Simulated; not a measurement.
Cu:
```
CELL_PARAMETERS angstrom
      3.96246     0.00000     0.00000
     -1.98123     3.43159     0.00000
      0.00000     0.00000    26.00000
ATOMIC_POSITIONS crystal
  Cu 0.33333 0.66667 0.50000
  Cu 0.66667 0.33333 0.50000
```
The layer is periodic in x and y and isolated along z.

In-plane strain on the PBE-relaxed layer, atoms relaxed; PBE (plane waves, PAW). Strained cells keep their symmetry and size, so buckling under compression is not allowed; words on stability below refer to the unstrained layer.

| strain x / y (%) | ΔE (meV/atom) | tension xx (N/m) | tension yy (N/m) | work function (eV) |
|---|---|---|---|---|
| -4 / -4 | 41.5 | -2.75 | -2.75 | 4.86 |
| -2 / -2 | 9.6 | -1.20 | -1.20 | 4.90 |
| -1 / 0 | 0.5 | -0.23 | -0.31 | 4.92 |
| 0 / 0 | 0.0 | 0.00 | 0.00 | 4.93 |
| 1 / 0 | 0.5 | 0.22 | 0.28 | 4.94 |
| 2 / 2 | 8.2 | 0.91 | 0.91 | 4.96 |
| 4 / 4 | 30.6 | 1.61 | 1.61 | 4.98 |

Space group P6/mmm (flat honeycomb-type). The layer was typed in or built on a layer type; whether it exists free-standing was not checked. It is flat by the symmetry kept. The PBE relaxation kept the symmetry of its start. At this level the flat layer is dynamically unstable (imaginary phonons). No spin polarisation was allowed.

Potentials: the later of the program's two PAW sets.
